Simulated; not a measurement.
## BaNa2NiO2, settings compared

The input file (plane waves):

```yaml
crystal:
  lattice:
    - [0.0, 4.296559, 0.0]
    - [4.296559, 0.0, 0.0]
    - [2.14828, 2.14828, -5.40719]
  atoms:
    - { symbol: Ni, position: [0.0, 0.0, 0.0] }
    - { symbol: Ba, position: [0.581, 0.581, 0.838] }
    - { symbol: Na, position: [0.266, 0.766, 0.468] }
    - { symbol: Na, position: [0.766, 0.266, 0.468] }
    - { symbol: O, position: [0.833, 0.833, 0.334] }
    - { symbol: O, position: [0.159, 0.159, 0.682] }
  symmetry: { tolerance: 0.0003 }
kpoints:
  mp_grid: { grid: [5, 5, 5], shift: [0, 0, 0] }
magnetization:
  spin_polarized: false
scf:
  occupations: { method: fermi_dirac }
hamiltonian:
  pseudopotentials: { kind: paw }
  xc: r2scan
basis:
  ecutwfc: 500
output:
  forces: true
  stress: true
  eigenvalues: true
```

The command:

```bash
dft run input.yaml --threads 1 --pin off --max-ram 2560MiB --backend cpu --events-out ev --progress --plain --runs-dir out
```

Origin of the cell: a known structure type with other elements, at an estimated volume, so it need not be a known compound.

The smearing width isn't typed, so it takes its default of 0.1 eV.

Output of this run (shortened):

```
Pseudopotentials: kind: paw
Pseudopotential: Ni, paw, valence charge 18, recommended cutoff 500 eV (meta_gga), Ni.paw
Pseudopotential: Ba, paw, valence charge 10, recommended cutoff 500 eV (meta_gga), Ba.paw
Pseudopotential: Na, paw, valence charge 9, recommended cutoff 500 eV (meta_gga), Na.paw
Pseudopotential: O, paw, valence charge 6, recommended cutoff 500 eV (meta_gga), O.paw
Functional definition: r2SCAN
  exchange = r2scan_x(k0 = k0, k1 = k1, a1 = a1)
  correlation = r2scan_c
Crystal: 6 atoms, lattice volume = 99.819 Å³
Basis set: ecut = 500 eV, 2547 PW (Γ), exchange–correlation on 128×128×192 points (64 copies of the dense FFT grid, shifted against one another)
Bands: 35, of which v1, the nominal top of the filled ones, is band 29 counted from 1 (28 counted from 0)
[… 15 lines left out …]
Initial density: superposition of atomic densities (neutral atoms: chi_scale 0, normalization atom), corrected by the library's trained network
Functional: x = r2scan, c = r2scan; τ floored in thin density (d = 2e-4 eV/Å³)
SCF iter   1: F=—  HF=-15926.316245 eV  Δρ=4.02e-2  dr2=1.59e0  dr2_τ=1.85e-1
SCF iter   2: F=—  HF=-15926.873681 eV  Δρ=9.89e-2  dr2=7.34e0  dr2_τ=3.30e-2  recentre
SCF iter   3: F=—  HF=-15926.413314 eV  Δρ=2.52e-2  dr2=5.96e-1  dr2_τ=3.71e-3
SCF iter   4: F=—  HF=-15926.344125 eV  Δρ=3.38e-3  dr2=8.39e-3  dr2_τ=8.07e-4
SCF iter   5: F=—  HF=-15926.343040 eV  Δρ=1.10e-3  dr2=8.18e-4  dr2_τ=1.59e-4
SCF iter   6: F=—  HF=-15926.343331 eV  Δρ=1.19e-3  dr2=1.10e-3  dr2_τ=2.24e-5
SCF iter   7: F=—  HF=-15926.343335 eV  Δρ=7.97e-4  dr2=5.27e-4  dr2_τ=1.23e-5
SCF iter   8: F=—  HF=-15926.343288 eV  Δρ=1.77e-4  dr2=3.09e-5  dr2_τ=7.28e-7
SCF iter   9: F=—  HF=-15926.343294 eV  Δρ=4.06e-5  dr2=1.69e-6  dr2_τ=2.26e-8
SCF iter  10: F=—  HF=-15926.343294 eV  Δρ=1.37e-5  dr2=1.23e-7  dr2_τ=1.95e-9
SCF iter  11: F=-15926.343294 eV  HF=-15926.343294 eV  Δρ=2.16e-6  dr2=4.34e-9  dr2_τ=1.85e-10
SCF 1 converged in 11 iterations: F = -15926.343294 eV  dr2 = 4.34e-9
SCF converged after 11 iterations
Free energy (F): -15926.343294 eV
Harris-Foulkes:  -15926.343294 eV  (|F-HF|=1.69e-9)
Internal energy: -15926.339910 eV  (E = F + TS)
E sigma→0 (E₀):  -15926.341602 eV
Entropy (-TS):   -0.003384 eV (-0.564 meV/atom)
Fermi energy:    9.775803 eV
--- Per-component energies (eV) ---
  E_band       = -881.912665
  E_kinetic    = 1051.315961
  E_local      = -8686.100111  (includes V_loc(G=0)·N_el)
  E_nonlocal   = 1029.610613
  E_hartree    = 3527.583411
  E_xc         = -458.273657
  E_vxc        = -589.654148  (∫ρ·V_xc dr)
  E_paw        = -7754.941203  (= ΣΔE_a)
  E_vpaw       = -781.939114  (= ΣTr[D̂ρ^β])
  E_aug_tail   = 0.002248  (compensation charges beyond the density's cutoff)
  E_vtau       = 39.681595  (kinetic-family band-sum trace: ∫τ·v_τ [+ j·A + Jᵃ·Aᵃ] dr)
  E_ewald      = -4635.191103
  E_core_change = -0.346069  (= ΣΔE_core)
  E_smearing   = -0.003384  (= −TS)
  Σ components = -15926.343294   (vs F -15926.343294, Δ=0.00e0)
--- Forces (eV/Å), atoms counted from 1 ---
  atom   1  Ni     0.000000     0.000000    -2.469432
  atom   2  Ba     0.000000     0.000000    -0.994067
  atom   3  Na    -0.000000    -0.000000     1.096243
  atom   4  Na    -0.000000    -0.000000     1.096243
  atom   5  O      0.000000     0.000000    -1.398476
  atom   6  O     -0.000000    -0.000000     2.669660
  max |Σ_I F_I| component: 1.71e-4 eV/Å
--- Stress (GPa, compression-positive) ---
        0.572263       0.000000      -0.000000
        0.000000       0.572263      -0.000000
       -0.000000      -0.000000       9.832145
  P = ⅓ Tr σ = 3.6589 GPa (36.589 kbar)
```

The same input was run again with these changes:

1. `scf.algorithm` default → density_mixing; `scf.mixing.preconditioner` default → resta
2. `crystal.symmetry` { tolerance: 0.0003 } → { detect: false }
3. `basis.xc_grid` default → 1; `scf.mixing.preconditioner` default → none; `hamiltonian.hubbard` default → { sites: [{ species: Ni, l: d, u_eff: 5.0 }], double_counting: fll }
4. `kpoints.mp_grid.kspacing` default → 0.3; `scf.max_iter` default → 75

```
 run            end  SCF iterations  P (GPa)  max force component (eV/Å)  moment (μB)  ΔE(σ→0) (meV/atom)
base      converged              11     3.66                       2.670            –                   0
   1      converged              13     3.66                       2.670            –                0.00
   2      converged              11     3.66                       2.670            –                0.00
   3      converged              14     4.06                       2.937            –                   –
   4  input refused               0        –                           –            –                   –
```

Energies are compared only where functional, datasets, charge and starting cell are the same.

Run 3: the forces don't sum to zero within the tolerance.

The base run took 24 s on 1 thread of Arm Neoverse V1 (shared host), peak memory 0.56 GiB, from the program's own first density.
